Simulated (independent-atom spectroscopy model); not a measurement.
Calculated thin-foil intensities (RBEB ionisation, xraylib yields and rates) for an ideal detector. Only a fixed set of main lines is modelled (Kα, Kβ; from Sc Lℓ, Lη, Lα, Lβ1-4,6,15, Lγ1-3; from Gd Mα and Mβ, which are rough), and Siegbahn partners within 80 eV are merged at their weighted mean. Lines under 0.5 % are left out. Conditions: 200 keV beam, spectrum up to 20 keV.

Q: Every element of the compound shows at least one peak. Which elements are present, and in what ratio?

```
energy (keV)  relative intensity
       0.277                 6.8
       0.615                 7.8
       0.628                 2.1
       0.704                73.5
       0.718                21.0
       0.792                 4.2
       1.582                20.0
       1.633                 5.6
       6.400               100.0
       6.753                0.50
       7.058                13.4
       7.650                11.2
       8.607                0.93
       8.709                 4.8
       8.847                 1.2
       9.048                 1.9
      10.144                0.87
      10.490                0.53
```

In this model the signal per atom, relative to the largest, is 0.226 for the peak at 0.277, 0.588 for the peak at 6.400, 1.00 for the peak at 1.582.

A: Lu₂Fe₁₇C₃. Assignments: 0.277 C Kα1,2, 0.615 Fe Lℓ, 0.628 Fe Lη, 0.704 Fe Lα1,2, 0.718 Fe Lβ1, 0.792 Fe Lβ3,4, 1.582 Lu Mα1,2, 1.633 Lu Mβ, 6.400 Fe Kα1,2, 6.753 Lu Lℓ, 7.058 Fe Kβ1,3, 7.650 Lu Lα1,2, 8.607 Lu Lβ4, 8.709 Lu Lβ1, 8.847 Lu Lβ3, 9.048 Lu Lβ2,15, 10.144 Lu Lγ1, 10.490 Lu Lγ2,3. Intensity over signal per atom gives C 6.8/0.226 ≈ 30, Fe 100.0/0.588 ≈ 170, Lu 20.0/1.00 ≈ 20, in the ratio 3 : 17 : 2.
